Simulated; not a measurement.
AlB2 (space group P6/mmm)

```
AlB2
1.0
    2.99796     0.00000     0.00000
   -1.49898     2.59631     0.00000
    0.00000     0.00000     3.26396
Al B
1 2
Cartesian
  0.00000   0.00000   0.00000
  1.49898   0.86544   1.63198
  0.00000   1.73087   1.63198
```

Equation-of-state scan: isotropic scaling of the cell above, V₀ being its volume. Symmetry pins the atoms to their sites.

All values below come from PBEsol (plane waves to 420 eV, PAW, scalar-relativistic). k mesh 18×18×14 (Γ-centred), Fermi-Dirac smearing 0.05 eV. The energy includes the smearing's −TS. Compression counts positive. With the shape held, the modulus is that of even scaling; a crystal free to change shape is softer. AlB2 was relaxed with its symmetry unable to fall. ΔE is measured from the relaxed starting cell. The last digit holds for this mesh only.

```tsv
V (Å³/atom)	ΔE (meV/atom)
7.960	withheld
8.087	11.3
8.214	4.9
8.341	1.2
8.468	0.0
8.596	1.1
8.723	4.4
8.850	9.8
8.977	16.9
```

Fit a third-order Birch-Murnaghan form (E₀, V₀, B₀, B₀′ free) to the given rows and predict ΔE at V = 7.960.

Least squares on the 8 given rows: ΔE = E₀ + (9V₀B₀/16)·y²·[2 + (B₀′ − 4)y], y = (V₀/V)^(2/3) − 1, with V₀ = 8.469 Å³/atom, B₀ = 195.6 GPa (160.2 GPa = 1 eV/Å³; the term in eV is multiplied by 1000), B₀′ = 3.88, E₀ = -0.01 meV/atom; root-mean-square residual 0.03 meV/atom. At 7.960 the fit gives 20.6 meV/atom; the calculation gives 20.6 meV/atom, the same to the digits shown. For the pressure the fit gives 13.7 GPa against the computed 13.6 GPa.

(Under strain, the slope of the energy per volume gives the stress and its curvature an elastic modulus.)
